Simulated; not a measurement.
Al2ZnO4:
```yaml
crystal:
  lattice:
    - [0.00000, 4.04529, 4.04529]
    - [4.04529, 0.00000, 4.04529]
    - [4.04529, 4.04529, 0.00000]
  atoms:
    - { symbol: Zn, position: [0.25000, 0.25000, 0.25000] }
    - { symbol: Zn, position: [0.00000, 0.00000, 0.00000] }
    - { symbol: Al, position: [0.62500, 0.62500, 0.62500] }
    - { symbol: Al, position: [0.12500, 0.62500, 0.62500] }
    - { symbol: Al, position: [0.62500, 0.62500, 0.12500] }
    - { symbol: Al, position: [0.62500, 0.12500, 0.62500] }
    - { symbol: O, position: [0.38890, 0.38890, 0.38890] }
    - { symbol: O, position: [0.41671, 0.86110, 0.86110] }
    - { symbol: O, position: [0.38890, 0.38890, 0.83329] }
    - { symbol: O, position: [0.86110, 0.41671, 0.86110] }
    - { symbol: O, position: [0.83329, 0.38890, 0.38890] }
    - { symbol: O, position: [0.86110, 0.86110, 0.86110] }
    - { symbol: O, position: [0.38890, 0.83329, 0.38890] }
    - { symbol: O, position: [0.86110, 0.86110, 0.41671] }
```

Relaxed with PBEsol.

Task: Give the optical modes at the zone centre with their infrared activity from DFPT, PBEsol (plane waves, PAW).

Result: Transverse frequencies, without the LO–TO term; a row sums one degenerate level.

```
ω (cm⁻¹)  degeneracy  IR ((D/Å)²/amu)     activity
--------  ----------  ---------------  -----------
188                3             0.00  IR-inactive
213                3             7.27           IR
245                3             0.00  IR-inactive
355                3             0.00  IR-inactive
385                2             0.00  IR-inactive
410                2             0.00  IR-inactive
462                3             0.00  IR-inactive
474                3           136.59           IR
493                3             0.00  IR-inactive
532                3            44.03           IR
582                2             0.00  IR-inactive
635                3             0.00  IR-inactive
643                3            45.02           IR
655                1             0.00  IR-inactive
743                1             0.00  IR-inactive
751                1             0.00  IR-inactive
```

Task: How high does the top mode go among those that the LO–TO term moves?

Result: 804 cm⁻¹ for q along x.

Space group Fd-3m (spinel). The cell was relaxed with PBEsol under the symmetry of its start; of distortions, only those at the zone centre were tested.

Potentials: the later of the program's two PAW sets.
